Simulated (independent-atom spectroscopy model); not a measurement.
Calculated thin-foil intensities (RBEB ionisation, xraylib yields and rates) for an ideal detector. Only a fixed set of main lines is modelled (Kα, Kβ; from Sc Lℓ, Lη, Lα, Lβ1-4,6,15, Lγ1-3; from Gd Mα and Mβ, which are rough), and Siegbahn partners within 80 eV are merged at their weighted mean. Lines under 0.5 % are left out. Conditions: 100 keV beam, spectrum up to 10 keV.

Q: Every element of the compound shows at least one peak. Which elements are present, and in what ratio?

```tsv
energy (keV)	relative intensity
0.615	8.0
0.628	2.1
0.704	75.3
0.718	21.5
0.792	4.3
1.037	4.9
1.068	1.9
1.188	100.0
1.219	42.3
1.291	5.5
2.996	86.1
3.147	50.1
6.400	90.9
7.058	12.2
9.876	71.3
```

In this model the signal per atom, relative to the largest, is 0.528 for the peak at 6.400, 0.581 for the peak at 1.188, 1.00 for the peak at 2.996.

A: ThFe₂Ge₂. Assignments: 0.615 Fe Lℓ, 0.628 Fe Lη, 0.704 Fe Lα1,2, 0.718 Fe Lβ1, 0.792 Fe Lβ3,4, 1.037 Ge Lℓ, 1.068 Ge Lη, 1.188 Ge Lα1,2, 1.219 Ge Lβ1, 1.291 Ge Lβ3,4, 2.996 Th Mα1,2, 3.147 Th Mβ, 6.400 Fe Kα1,2, 7.058 Fe Kβ1,3, 9.876 Ge Kα1,2. Intensity over signal per atom gives Fe 90.9/0.528 ≈ 170, Ge 100.0/0.581 ≈ 170, Th 86.1/1.00 ≈ 86, in the ratio 2 : 2 : 1.
